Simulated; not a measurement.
Level of theory: DFT, PBE with spin–orbit coupling, two-component spinors; plane waves to 420 eV with PAW datasets, 8×8×8 k-mesh, Gaussian smearing of 0.05 eV. The datasets are the program's generated set soft_2.

A compound XHg3 has these computed properties.

```
Space group                                           : Pm-3m (No. 221)
Conventional cell                                     : a = 4.624 Å, b = 4.624 Å, c = 4.624 Å, α = 90.00°, β = 90.00°, γ = 90.00°
Volume                                                : 24.72 Å³/atom
Band gap                                              : zero (metallic)
Density of states at the Fermi level                  : 2.6 states/(eV·atom)
Magnetic state                                        : ferromagnetic (the only order tried)
Site spin moments                                     : X 0.45 μB
Spin moment of the cell                               : 0.88 μB
Orbital moment                                        : On the X open shell the spin moment is 0.54 μB and the orbital moment 0.58 μB, opposed to it, 0.04 μB net (projected on atomic orbitals, along the moments' axis)
f electrons (orthogonalised atomic orbitals)          : X 1.67
Formation energy from the elements (0 K, uncorrected) : 0.04 eV/atom (unstable against the elements)
```

Spin axis [001].

Sites: X on 1a, Hg on 3c.

Which element is X?
A. Pa
B. Th
C. Bi
D. Ra

A. X is Pa, so the compound is PaHg3.

The cell came from substitution into a structure type; no database entry of this phase was matched, which doesn't show that none exists.

Site moments are of spin, integrated over Gaussian weights of 0.5 Å, which gives about a tenth less on f atoms than spheres do. Only parallel moments were tried, so the real magnetic order may be another.

Run time: the run behind this (4 atoms in its input, 3 SCF iterations) took 2.3 min of wall time on 4 threads (processor not recorded). The program was a development build.
